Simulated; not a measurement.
# How far is this In₂BAs₃ from the hull?

Method: DFT PBE, scalar-relativistic, plane waves, PAW. All cells share a 420 eV cutoff and Γ-centred k meshes spaced at most about 0.3 Å⁻¹ (about 0.25 or finer for metals, 2π included). No spin polarisation.

Energies over the elements count from the elements' standard structures at the same level, with no fitted energy shifts.

These are static total energies at zero pressure. The reference form of As is held partly by dispersion forces, which this level lacks.

The competitors are the elements and 6 reference phases of this chemical system (from databases or known types: B6As, BAs, In3As, In3B, InAs, InB), relaxed at the same level; other known phases may be missing.

The candidate was reached from: random cell.

```yaml
crystal:
  lattice:
    - [2.51799, -6.33237, 0.00000]
    - [2.51799, 6.33237, 0.00000]
    - [0.00000, 0.00000, 4.95546]
  atoms:
    - { symbol: In, position: [0.81785, 0.18215, 0.00000] }
    - { symbol: In, position: [0.18215, 0.81785, 0.00000] }
    - { symbol: B, position: [0.00000, 0.00000, 0.00000] }
    - { symbol: As, position: [0.00000, 0.00000, 0.50000] }
    - { symbol: As, position: [0.50000, 0.50000, 0.50000] }
    - { symbol: As, position: [0.50000, 0.50000, 0.00000] }
```

**Question.** Is it stable, and against what?

**Answer.** Not stable. Its formation energy is 0.609 eV/atom. The lowest competing mixture at this composition is this:

```tsv
phase	space group	source	share of atoms	ΔE_f (eV/atom)
As	-	element	0.1389	-0.0010
B6As	R-3m (No. 166)	Materials Project	0.1944	-0.174
InAs	F-43m (No. 216)	COD	0.6667	-0.244
```

The lowest database cell of As (-0.0010) lies slightly below the reference, hence the non-zero entry.

The mixture lies at -0.197 eV/atom, and the candidate lies 0.81 eV/atom above it. The candidate matches no cell in the subsets of the Crystallography Open Database and the Materials Project at hand. The margin is far too high for a likely synthesis. It holds As–As nets (shortest 2.48 Å).
